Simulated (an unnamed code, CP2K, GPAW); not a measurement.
# SiB6: programs and potentials compared

```
CELL_PARAMETERS angstrom
4.13000 0.00000 0.00000
0.00000 4.13000 0.00000
0.00000 0.00000 4.13000
ATOMIC_POSITIONS crystal
Si 0.00000 0.00000 0.00000
B 0.50000 0.50000 0.79000
B 0.50000 0.50000 0.21000
B 0.79000 0.50000 0.50000
B 0.21000 0.50000 0.50000
B 0.50000 0.79000 0.50000
B 0.50000 0.21000 0.50000
```

Alike in all runs: task single point; functional PBE; k mesh 7 × 7 × 7; occupations gaussian, width 0.02 eV; no spin polarisation; no spin-orbit coupling. Pressure is positive in compression and, in plane waves, holds the error of the finite cutoff, which the unnamed code's Pulay term estimates and takes out.

| program and potentials | plane-wave cutoff (eV) | notes | pressure (GPa) | largest force (eV/Å) |
| --- | --- | --- | --- | --- |
| unnamed code, unnamed-code PAW | 420 | Pulay term of +0.27 GPa included | 3.97 | 2.665 |
| GPAW, GPAW PAW data sets (gpaw-data 1.2.1) | 800 | - | ? | ? |
| CP2K, POTENTIAL_UZH Si GTH-PBE-q4, B GTH-PBE-q3; TZVP-MOLOPT-PBE-GTH basis | - | atomic basis | 3.13 | 2.639 |

**Question.** Estimate from the other rows what the run with GPAW, GPAW PAW data sets (gpaw-data 1.2.1) gave.

**Answer.** Pressure 3.85 GPa; largest force 2.677 eV/Å. The other rows, which needn't bracket it: pressure 3.13 to 3.97; largest force 2.639 to 2.665.

Wall times with 7 atoms in the input: PBE single point in the unnamed code, 1.2 s on 4 threads of Arm Neoverse V2. Each time covers all that its run computed. The hosts were shared, and the unnamed code was a development build.
